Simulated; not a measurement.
Input and command of a plane-wave DFT calculation:

```yaml
crystal:
  lattice:
    - [4.0502457815, 0.0, 0.0]
    - [0.0, 4.0502457815, 0.0]
    - [0.0, 0.0, 20.228243867]
  atoms:
    - { symbol: As, position: [0.5, 0.0, 0.0247179144] }
    - { symbol: Al, position: [-0.5, -0.5, 0.0955089399] }
    - { symbol: As, position: [0.0, -0.5, 0.1662999655] }
    - { symbol: Al, position: [-1.0, -1.0, 0.2370909911] }
    - { symbol: As, position: [-0.5, -1.0, 0.3078820167] }
    - { symbol: Al, position: [-1.5, -1.5, 0.3786730422] }
    - { symbol: As, position: [-1.0, -1.5, 0.4494640678] }
    - { symbol: Al, position: [-2.0, -2.0, 0.5202550934] }
    - { symbol: As, position: [-1.5, -2.0, 0.5910461189] }
    - { symbol: Al, position: [-2.5, -2.5, 0.6618371445] }
    - { symbol: Au, position: [-2.5, -2.5, 0.7923477324] }
    - { symbol: Au, position: [-2.0, -2.0, 0.7923477324] }
    - { symbol: Au, position: [-3.0017344406, -2.5, 0.8996343742] }
    - { symbol: Au, position: [-2.5017344406, -2.0, 0.8996343742] }
    - { symbol: Au, position: [-3.5034688813, -2.5, 1.006921016] }
    - { symbol: Au, position: [-3.0034688813, -2.0, 1.006921016] }
basis:
  ecutwfc: 420
kpoints:
  mp_grid: { grid: [9, 9, 2] }
hamiltonian:
  xc: pbe
scf:
  occupations: { method: gaussian, width: 0.1 }
output:
  forces: true
  stress: true
  eigenvalues: true
  populations: true
relax:
  adjacent_minimum: "off"
  f_tol: 0.02
  max_steps: 70
  cell: { fix: [a, b, gamma, alpha, beta], stress_tol: 0.15 }
```

```bash
dft run input.yaml --threads 4 --pin off --max-ram 8192MiB --backend cpu --events-out ev --progress --plain --runs-dir out
```

Processor: Arm Neoverse N1, 4 threads, on a host shared with other jobs.

Question: Estimate time, memory and problem size.

Answer: About 44 min on 4 threads of Arm Neoverse N1, on a shared host, peak memory 2.1 GiB. It solves 123 bands at 50 k points (the mesh reduced by the symmetry that the task leaves, which can be less than the crystal's) with about 6871 plane waves (on the last cell), in 140 SCF iterations over 18 ionic steps.
